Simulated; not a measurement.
Here is the system:

LaInHO2:
Space group P4/mmm (No. 123); a = b = 4.351 Å, c = 3.659 Å, α = β = γ = 90.00°

```json
[
 {"atom": "La", "site": "1d", "symmetry": "4/mmm", "x": "0.5000", "y": "0.5000", "z": "0.5000"},
 {"atom": "In", "site": "1a", "symmetry": "4/mmm", "x": "0.0000", "y": "0.0000", "z": "0.0000"},
 {"atom": "O", "site": "2f", "symmetry": "mmm.", "x": "0.0000", "y": "0.5000", "z": "0.0000"},
 {"atom": "H", "site": "1b", "symmetry": "4/mmm", "x": "0.0000", "y": "0.0000", "z": "0.5000"}
]
```

This is the r²SCAN-relaxed structure.

All from r²SCAN in a plane-wave PAW code, unless another level is named. Predict the electronic character.

metallic (no gap).

And the density of states at the Fermi level?

0.39 states/eV per atom (mean over ±0.08 eV).

And the formation energy from the elements (no fitted shifts)?

-1.57 eV/atom.

What about the gap with spin–orbit coupling?

none (metallic).

The start of the workflow was typed in or built on a structure type; neither database checked (COD, Materials Project) lists it. Whether it is the stable phase at ambient conditions was not checked. The cell was relaxed with r²SCAN under the symmetry of its start; its stability against distortions is not shown here. With an odd number of electrons in the cell and no spin polarisation, the count alone makes it a metal. The references are the lowest solids computed at this level, not always the standard phases (solids in place of the gases). Scalar-relativistic: spin–orbit coupling is off unless named, which matters more the heavier the elements.

Potentials: the earlier of the program's two PAW sets. The files were generated under PBE; for other functionals the program regenerates the frozen cores, and for LDA and PBEsol the local potential too.
